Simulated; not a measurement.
Level of theory: DFT, PBE, scalar-relativistic, no spin polarisation; plane waves to 420 eV with PAW datasets, Γ-centred 8×8×8 mesh, 0.05 eV Gaussian smearing. The datasets are the program's generated set soft_2.

A compound XSi3 has these computed properties.

* Space group: Pm-3m (No. 221)
* Conventional cell: a = 4.251 Å, b = 4.251 Å, c = 4.251 Å, α = 90.00°, β = 90.00°, γ = 90.00°
* Volume: 19.20 Å³/atom
* Band gap: zero (metallic)
* Density of states at the Fermi level: 0.58 states/(eV·atom)
* Bader charges: X 1.45; Si -0.48 e
* f electrons (orthogonalised atomic orbitals): X 0.86
* Formation energy from the elements (0 K, uncorrected): -0.27 eV/atom
* Bulk modulus (Birch–Murnaghan): 99 GPa
* Pressure derivative B0′: 4.7

Sites: X on 1a, Si on 3c.

Question: Which element is X?
A. Pa
B. Ac
C. Ra
D. Th

Answer: D. X is Th, so the compound is ThSi3.

The cell came from substitution into a structure type; whether the compound takes it is for experiment to say.

For elements this heavy, spin–orbit coupling would shift levels and gaps; it isn't included here.

Run times: 8 of the runs behind this (PBE single point; inputs of 4 atoms) took 2.3 to 20 s of wall time each (median 2.6 s), on 2 threads of Arm Neoverse N1. The hosts were shared with other jobs. The program was a development build.
